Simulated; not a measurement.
Si (diamond, Fd-3m) under volume change, DFT-PBEsol with PAW potentials, scaled uniformly.

| V (Å³/atom) | E − E(relaxed) (meV/atom) | P (GPa) | gap on the k-mesh (eV) |
|---|---|---|---|
| 18.249 | 56.0 | 10.78 | 0.28 |
| 18.851 | 23.5 | 6.61 | 0.35 |
| 19.452 | 5.6 | 3.05 | 0.42 |
| 20.054 | 0.0 | 0.00 | 0.47 |
| 20.655 | 5.0 | -2.60 | 0.53 |
| 21.257 | 19.1 | -4.82 | 0.58 |
| 21.859 | 40.8 | -6.71 | 0.62 |

**Question.** What does a third-order Birch–Murnaghan fit give for V₀, B₀ and B′?

**Answer.** V₀ = 20.05 Å³/atom, B₀ = 93.6 GPa, B′ = 4.2.

**Question.** How does the gap respond to pressure near equilibrium?

**Answer.** dE_g/d ln V ≈ 1.9 eV, so dE_g/dP = −(dE_g/d ln V)/B₀ ≈ -20 meV/GPa (for the gap sampled on this mesh).

The cell was relaxed with PBEsol under the symmetry of its start.

Potentials: the later of the program's two PAW sets.
